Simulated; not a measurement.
SiRu (CsCl type, space group No. 221) at seven volumes, the unnamed program at the r²SCAN level (PAW), scaled uniformly. One row is withheld.

| V (Å³/atom) | P (GPa) |
|---|---|
| 11.258 | 33.10 |
| 11.629 | 20.22 |
| 12.001 | 9.24 |
| 12.372 | 0.00 |
| 12.743 | -7.73 |
| 13.114 | ? |
| 13.485 | -19.69 |

Problem. Fit the shown pressures and predict the withheld one.

Solution. P = (3/2)B₀(x^(7/2) − x^(5/2))[1 + (3/4)(B′ − 4)(x − 1)] with x = (V₀/V)^(2/3). Least squares on the six rows gives V₀ = 12.374 Å³/atom, B₀ = 281 GPa, B′ = 4.71. At V = 13.114, x = 0.9620 and P = -14.24 GPa. The run itself gave -14.21 GPa.

Space group Pm-3m (CsCl type). The workflow started from a Materials Project entry (that database holds measured and hypothetical structures alike); the Crystallography Open Database copy checked does not list it. Its standing as an ambient phase is unchecked. The r²SCAN relaxation kept the symmetry of its start; its stability against distortions is not shown here. No spin polarisation was allowed.

Potentials: the earlier of the program's two PAW sets.
